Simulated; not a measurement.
Input file for the program:

Input:
```yaml
crystal:
  lattice:
    - [4.0705192293, 0.0, 0.0]
    - [0.0, 4.0705192293, 0.0]
    - [0.0, 0.0, 8.5379242083]
  atoms:
    - { symbol: Ba, position: [0.5, 0.5, 0.0] }
    - { symbol: Ti, position: [0.0, 0.0, 0.7212829833] }
    - { symbol: F, position: [0.5, 0.0, 0.7648141262] }
    - { symbol: N, position: [0.0, 0.5, 0.7483868609] }
    - { symbol: F, position: [0.0, 0.0, 0.0] }
    - { symbol: Ba, position: [0.5, 0.5, 0.5] }
    - { symbol: Ti, position: [0.0, 0.0, 0.2787170167] }
    - { symbol: N, position: [0.5, 0.0, 0.2516131391] }
    - { symbol: F, position: [0.0, 0.5, 0.2351858738] }
    - { symbol: N, position: [0.0, 0.0, 0.5] }
kpoints:
  mp_grid: { grid: [7, 7, 4] }
  band_path:
    path:
      - [[0.0, 0.0, 0.0], [0.0, 0.5, 0.0], [0.5, 0.5, 0.0], [0.0, 0.0, 0.0], [0.0, 0.0, 0.5], [0.0, 0.5, 0.5], [0.5, 0.5, 0.5], [0.0, 0.0, 0.5]]  # Γ-X-M-Γ-Z-R-A-Z
      - [[0.0, 0.5, 0.0], [0.0, 0.5, 0.5]]  # X-R
      - [[0.5, 0.5, 0.0], [0.5, 0.5, 0.5]]  # M-A
      - [VBM, CBM]
    npoints: 12
basis: { xc_grid: 2 }
hamiltonian:
  xc: pbe
  pseudopotentials: { paw: { folder: ./paw }, kind: paw }
scf:
  n_extra_bands: 20
  convergence: { dr2_threshold: 0.0000000001 }
  occupations: { method: fixed }
checkpoint: { write: static.run }
output:
  forces: true
  stress: true
  eigenvalues: true
  cutoff_correction: 700 eV
  dos:
    e_range: [-15.0, 12.0]
    de: 0.05
    nscf_kmesh: { grid: [10, 10, 5] }
    projected: { site_lists: { cell: [Ba, F, N, Ti] } }
```

Output (shortened):

```
Pseudopotential: Ba, paw, valence charge 10
Pseudopotential: Ti, paw, valence charge 12
Pseudopotential: F, paw, valence charge 7
Pseudopotential: N, paw, valence charge 5
Functional definition: PBE
Crystal: 10 atoms, lattice volume = 141.466 Å³
Basis set: ecut = 420 eV, 2765 PW (Γ), exchange–correlation on 60×60×120 points (8 copies of the dense FFT grid, shifted against one another)
Bands: 60, of which v1, the nominal top of the filled ones, is band 40 counted from 1 (39 counted from 0)
Symmetry: 8 space group operations
Space group: P-4m2 (ITA 115), of the structure as read, at distance tolerance 5.2e-5 Å
k-points: 30 of 196 (time reversal used)
SCF iter   1: F=—  HF=-20537.549610 eV  |F-HF|=—  |Δ(HF+E_count)|=         —  Δρ=5.00e-1  dr2=6.69e2  ethr=3.10e-3  ⟨swp⟩=5.0  Hψ=6494  notcnv=0  defer=501
WARN: iter 1: σ=0 fill of 40 bands saw a band overlap (occupied 12.1206 eV > unoccupied 10.8906 eV) — on an unconverged iterate often a transient of an (band_overlap_at_count)
preconditioner: auto → Resta (q_TF=auto, 2.481 Å⁻¹)
SCF iter   2: F=—  HF=-20532.308700 eV  |F-HF|=—  |Δ(HF+E_count)|=    5.24e0  Δρ=3.58e-1  dr2=1.29e2  ethr=3.10e-3  ⟨swp⟩=5.2  Hψ=6275  notcnv=0  defer=520
SCF iter   3: F=—  HF=-20498.173833 eV  |F-HF|=—  |Δ(HF+E_count)|=    3.41e1  Δρ=1.56e-1  dr2=3.04e1  ethr=3.10e-3  ⟨swp⟩=4.1  Hψ=4701  notcnv=0  defer=468
SCF iter   4: F=—  HF=-20491.709269 eV  |F-HF|=—  |Δ(HF+E_count)|=    6.46e0  Δρ=1.17e-1  dr2=2.29e1  ethr=3.10e-3  ⟨swp⟩=4.0  Hψ=4615  notcnv=0  defer=496
SCF iter   5: F=—  HF=-20489.586303 eV  |F-HF|=—  |Δ(HF+E_count)|=    2.12e0  Δρ=2.55e-2  dr2=1.30e0  ethr=3.10e-3  ⟨swp⟩=3.0  Hψ=3475  notcnv=0  defer=507
SCF iter   6: F=—  HF=-20489.464450 eV  |F-HF|=—  |Δ(HF+E_count)|=   1.22e-1  Δρ=1.63e-2  dr2=6.84e-1  ethr=1.62e-3  ⟨swp⟩=2.1  Hψ=2456  notcnv=0  defer=524
SCF iter   7: F=—  HF=-20489.346283 eV  |F-HF|=—  |Δ(HF+E_count)|=   1.18e-1  Δρ=7.99e-3  dr2=1.13e-1  ethr=8.55e-4  ⟨swp⟩=2.0  Hψ=1827  notcnv=0  defer=537
SCF iter   8: F=—  HF=-20489.327347 eV  |F-HF|=—  |Δ(HF+E_count)|=   1.89e-2  Δρ=3.12e-3  dr2=1.48e-2  ethr=1.41e-4  ⟨swp⟩=2.0  Hψ=2958  notcnv=0  defer=517
SCF iter  18: F=-20489.326048 eV  HF=-20489.326048 eV  |F-HF|=3.64e-12  |Δ(HF+E_count)|=  1.35e-10  Δρ=8.39e-8  dr2=7.00e-12  ethr=1.00e-12  ⟨swp⟩=16.3  Hψ=11778  notcnv=0
SCF 1 converged in 18 iterations: F = -20489.326048 eV  dr2 = 7.00e-12
NSCF: frozen V_eff on 40 k-points
NSCF: frozen V_eff on 40 k-points
NSCF: frozen V_eff on 40 k-points
NSCF: frozen V_eff on 40 k-points
NSCF: frozen V_eff on 6 k-points
NSCF: frozen V_eff on 28 k-points
NSCF: frozen V_eff on 13 k-points
NSCF: frozen V_eff on 33 k-points
NSCF: frozen V_eff on 7 k-points
NSCF: frozen V_eff on 16 k-points
NSCF: frozen V_eff on 5 k-points
NSCF: frozen V_eff on 17 k-points
NSCF: frozen V_eff on 2 k-points
NSCF: frozen V_eff on 124 k-points
NSCF: frozen V_eff on 63 k-points
SCF converged after 18 iterations
Free energy (F): -20489.326048 eV
Harris-Foulkes:  -20489.326048 eV  (|F-HF|=3.64e-12)
Internal energy: -20489.326048 eV  (E = F + TS)
E sigma→0 (E₀):  -20489.326048 eV
Estimated correction to a cutoff of 700 eV: -0.026753 eV
Fermi energy:    10.099594 eV
--- Per-component energies (eV) ---
  E_band       = -395.815723
  E_kinetic    = 1853.401089
  E_local      = -4870.690636  (includes V_loc(G=0)·N_el)
  E_nonlocal   = 671.963444
  E_hartree    = 1863.540025
  E_xc         = -1040.976383
  E_vxc        = -1073.268864  (∫ρ·V_xc dr)
  E_paw        = -13469.738099  (= ΣΔE_a)
  E_vpaw       = -704.305221  (= ΣTr[D̂ρ^β])
  E_aug_tail   = 0.004477  (compensation charges beyond the density's cutoff)
  E_ewald      = -5496.829963
  E_smearing   =  0.000000  (= −TS)
  E_closure    = 0.000000  (closes the sum)
  Σ components = -20489.326048   (vs F -20489.326048, Δ=0.00e0)
  [band-id]    e_kinetic+e_local+e_nonlocal+2·e_hartree+e_vxc+e_vpaw+e_augmentation_tail = -395.815662   (vs E_band -395.815723, Δ=6.04e-5)
--- Forces (eV/Å), atoms counted from 1 ---
  atom   1  Ba     0.00000000     0.00000000     0.00000000
  atom   2  Ti     0.00000000     0.00000000    -0.00036502
  atom   3  F      0.00000000     0.00000000    -0.00128621
  atom   4  N      0.00000000     0.00000000     0.00386416
  atom   5  F      0.00000000     0.00000000     0.00000000
  atom   6  Ba     0.00000000     0.00000000     0.00000000
  atom   7  Ti     0.00000000     0.00000000     0.00036502
  atom   8  N      0.00000000     0.00000000    -0.00386416
  atom   9  F      0.00000000     0.00000000     0.00128621
  atom  10  N      0.00000000     0.00000000     0.00000000
  max |Σ_I F_I| component: 8.73e-16 eV/Å
--- Stress (GPa, compression-positive) ---
       -0.009465       0.000000       0.000000
        0.000000      -0.009465       0.000000
        0.000000       0.000000      -0.000732
  P = ⅓ Tr σ = -0.0066 GPa (-0.066 kbar)
--- Band table (eV; the first three rows and the last of 30) ---
  k-point 0: bands = ["-46.5863", "-46.5855", "-23.0839", "-23.0839", "-22.9189", "-22.8814", "-22.6135", "-22.6135", "-16.2523", "-15.6718", "-14.4871", "-14.3590", "-12.8967", "-2.7012", "-2.4285", "-1.5383", "-1.3078", "-1.3078", "-1.2216", "-0.8308", …
  k-point 1: bands = ["-46.5863", "-46.5855", "-23.0839", "-23.0839", "-22.9163", "-22.8841", "-22.6135", "-22.6135", "-16.2501", "-15.6766", "-14.4685", "-14.3750", "-12.8965", "-2.6413", "-2.4134", "-1.8716", "-1.3057", "-1.3057", "-0.8657", "-0.8337", …
  k-point 2: bands = ["-46.5863", "-46.5855", "-23.0839", "-23.0839", "-22.9131", "-22.8872", "-22.6135", "-22.6135", "-16.2478", "-15.6815", "-14.4371", "-14.4037", "-12.8963", "-2.5747", "-2.3288", "-2.1550", "-1.3035", "-1.3035", "-0.8367", "-0.8367", …
  k-point 29: bands = ["-46.5845", "-46.5838", "-23.1757", "-23.1756", "-22.9069", "-22.8816", "-22.6345", "-22.6345", "-16.0551", "-15.5390", "-14.1928", "-14.1912", "-12.9743", "-2.6294", "-2.2405", "-2.1651", "-1.5494", "-1.4693", "-1.3885", "-1.0927", …
```

Cost: very roughly 4 core-minutes on shared cores.

The start of the workflow was typed in or built on a structure type; neither database checked (COD, Materials Project) lists it. Whether it is the stable phase at ambient conditions was not checked. Symmetry was held in the PBE relaxation; its stability against distortions is not shown here. The run is not spin-polarised. Scalar-relativistic: spin–orbit coupling is off unless named, which matters more the heavier the elements.

Potentials: the earlier of the program's two PAW sets.

The program is a plane-wave DFT code.
